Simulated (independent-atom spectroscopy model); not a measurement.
**X-ray reflectivity of CdTe / CoSi₂ / SrTiO₃**

Simulated: specular X-ray reflectivity by Parratt recursion with Névot-Croce roughness and Henke factors; no beam divergence or background; θ is the grazing angle of incidence, not 2θ. Photon energy 10000 eV; layers from the top.

```
 layer  density (g/cm³)  thickness (nm)  roughness of its top (nm)
  CdTe             5.21            10.7                       0.63
 CoSi₂             4.59            2.18                       0.73
SrTiO₃             5.12       substrate                       0.73
```

```tsv
θ (°)	log₁₀ R
0.1	-0.03
0.15	-0.05
0.2	-0.10
0.25	-0.39
0.3	-1.21
0.35	-1.53
0.4	-1.91
0.45	-2.29
0.5	-2.51
0.55	-2.64
0.6	-2.80
0.65	-3.03
0.7	-3.27
0.75	-3.44
0.8	-3.55
0.85	-3.67
0.9	-3.84
0.95	-4.03
1	-4.18
1.05	-4.29
1.1	-4.41
1.15	-4.56
1.2	-4.73
1.25	-4.88
1.3	-4.99
1.35	-5.10
1.4	-5.24
1.45	-5.42
1.5	-5.59
1.55	-5.71
1.6	-5.80
1.65	-5.93
1.7	-6.09
1.75	-6.28
1.8	-6.44
1.85	-6.55
1.9	-6.66
1.95	-6.81
2	-6.99
2.05	-7.17
2.1	-7.32
2.15	-7.45
2.2	-7.59
2.25	-7.75
2.3	-7.94
2.35	-8.11
2.4	-8.27
2.45	-8.42
2.5	-8.58
2.55	-8.76
```

The reflectivity stays below one half from 0.25° on. Away from its ends the grid shows no minima deeper than 0.02 in log₁₀ R, and log₁₀ R is -8.8 at 2.55°.
